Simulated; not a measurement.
# Scan of one atom of the cell for SiS2 (SiS2 type, space group Ibam)

Starting cell, SiS$_{2}$ (SiS2 type, space group Ibam):

```
SiS2
1.0
   -3.00985     4.69651     2.77260
    3.00985    -4.69651     2.77260
    3.00985     4.69651    -2.77260
S Si
4 2
Cartesian
  1.83871   3.56389   2.77260
  1.17113  -1.13262   2.77260
  1.83871   5.82914   0.00000
  1.17113   1.13262   0.00000
  0.00000   0.00000   4.15889
  0.00000   0.00000   1.38630
```

Scan: atom 4 (S, nearest neighbour Si at 2.139 Å; its periodic images, 5.5 Å or more away, move with it) is displaced along Cartesian [110], direction (0.707, 0.707, 0.000) in Cartesian axes, by s. The other atoms stay.

Computed with PBEsol (plane waves to 420 eV, PAW, scalar-relativistic). k mesh 7×7×7 (Γ-centred), Fermi-Dirac smearing 0.05 eV. The energy includes the smearing's −TS. Stress and pressure are positive under compression. F∥ is the force on the atom along that direction. F⊥ is the part of the force across the line. SiS2 was relaxed with its symmetry unable to fall. The zero of ΔE is the undisplaced structure.

| s (Å) | ΔE (meV/cell) | F∥ (eV/Å) | P (GPa) | |F⊥| (eV/Å) |
|---|---|---|---|---|
| -0.640 | 6394 | 23.843 | 21.0 | 0.570 |
| -0.512 | 3764 | 17.335 | 14.9 | 0.365 |
| -0.384 | 1926 | 11.527 | 9.7 | 0.214 |
| -0.256 | 772 | 6.678 | 5.6 | 0.109 |
| -0.128 | 173 | 2.854 | 2.4 | 0.041 |
| 0.000 | 0 | -0.001 | 0.0 | 0.000 |
| 0.128 | 137 | -2.012 | -1.8 | 0.020 |
| 0.256 | 485 | -3.326 | -3.0 | 0.023 |
| 0.384 | 965 | -4.088 | -3.8 | 0.015 |
| 0.512 | 1514 | -4.421 | -4.3 | 0.005 |
| 0.640 | 2083 | -4.426 | -4.5 | 0.036 |

Read from the data:

The energy at s = 0.640 Å is 2083 meV/cell, the force along the line at s = -0.640 Å is 23.8 eV/Å and the force constant k = d²E/ds² at s = 0 (finite differences) is 18.8 eV/Å². Symmetry of the curve: not even: the negative side lies higher at ±0.640 Å. Shape of the curve: a single well with its minimum at or next to zero displacement. Harmonic estimate at the end of the scan: ½ks² = 3857 meV/cell against the computed 2083 meV/cell, so the well is softer than harmonic there.

The 11 points together took very roughly 2.6 core-minutes.

(A displaced cell: forces are minus the slopes of the energy, force constants its curvatures, and phonons follow from these.)
